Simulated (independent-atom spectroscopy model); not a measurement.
**Microprobe k-ratios of BaSrDyMnO₆**

Material: BaSrDyMnO₆, density 6.271 g/cm³ (from a DFT-relaxed cell). Simulated microprobe data: single-scattering Monte Carlo (8000 tracks, Dirac elastic cross sections, Joy-Luo stopping), k-ratios against notional pure-element standards, absorption on the way out, no fluorescence or Coster-Kronig feeding. H to Be give no line. Absorption of lines under 1 keV comes from tables that are poor there, so their k-ratios are uncertain by tens of per cent; lines near an edge of the matrix are ill-defined too.

Beam 20 keV at normal incidence, take-off angle 52.5°.

```csv
line,mass share (%),k-ratio,k / mass fraction,escaping fraction,mean depth (nm)
Ba Lα,25.5,0.226,0.89,0.89,400
Sr Lα,16.3,0.101,0.62,0.48,460
Dy Lα,30.2,0.260,0.86,0.93,360
Mn Kα,10.2,0.101,0.99,0.92,380
O Kα,17.8,0.0846,0.47,0.22,490
```

Run: 0.92 s of CPU time on 1 thread of Intel(R) Xeon(R) Processor @ 2.60GHz (shared host), peak memory 0.87 GiB. The time includes the standards where they had not yet been cached.
